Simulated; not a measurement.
**KLuS2: stiffness from a series of strains**

```
CELL_PARAMETERS angstrom
1.97450 1.13998 7.29033
-1.97450 1.13998 7.29033
0.00000 -2.27996 7.29033
ATOMIC_POSITIONS crystal
K 0.00000 0.00000 0.00000
Lu 0.50000 0.50000 0.50000
S 0.23369 0.23369 0.23369
S 0.76631 0.76631 0.76631
```

Atom numbers follow the list: K1, Lu2, S3, S4.

The conventional cell has a = 3.949 Å, b = 3.949 Å, c = 21.871 Å, α = 90.00°, β = 90.00°, γ = 120.00°. K (atom 1) is surrounded by 6 S at 3.15 Å. Lu (atom 2) is surrounded by 6 S at 2.71 Å. S (atom 3) is surrounded by 3 Lu at 2.71 Å.

The cell comes from COD entry 2105802, which wasn't checked; take it as a given geometry.

Spin–orbit coupling is left out, though it moves levels of the heavy atoms by tenths of an eV or more.

These are results of an electronic-structure code, DFT, LDA, all-electron LAPW, scalar-relativistic, not measurements.

Settings: a Γ-centred 7×7×7 k mesh, Fermi–Dirac smearing of 0.01 eV, basis error target 1 meV/atom, no spin polarisation.

The strain is applied along the Cartesian axes of the cell as listed (the other components stay zero). Fractional coordinates are held (clamped ions).

σ is the change of stress from the unstrained cell, whose pressure is -3.84 GPa (positive in compression); in σ tension is positive, so slopes are stress–strain coefficients at that pressure.

Only quantities that a quadratic follows smoothly over the whole series are listed; rougher ones are left out.

| εzz | σzz (GPa) | σxx (GPa) |
| --- | --- | --- |
| -0.0200 | -1.88 | -0.61 |
| 0.0000 | 0.00 | 0.00 |
| 0.0100 | 0.91 | 0.27 |
| 0.0200 | 1.79 | 0.51 |

Fit the series and read off the stiffness at zero strain.

Least-squares fits y = p0 + p1 x + p2 x² to the rows give σzz (GPa): p1 = 91.8, p2 = -120; σxx (GPa): p1 = 28, p2 = -130. So C33 = 92 GPa and C13 = 28 GPa, for these axes.

One run, at εzz = -0.0100, is withheld. Predict its row.

The fits give -0.93, -0.29; the run gave -0.93, -0.29.

Time and hardware: 5 timed runs behind this (inputs of 4 atoms) needed 40 to 53 s of wall time each (median 48 s), on one thread of Arm Neoverse V2 or Intel Xeon 6975P-C (Granite Rapids). Launch command: `dft run input.yaml --threads 1 --pin off --max-ram 4096MiB --backend cpu --events-out ev --progress --plain --runs-dir out`. The hosts were shared with other jobs. The program was a development build.
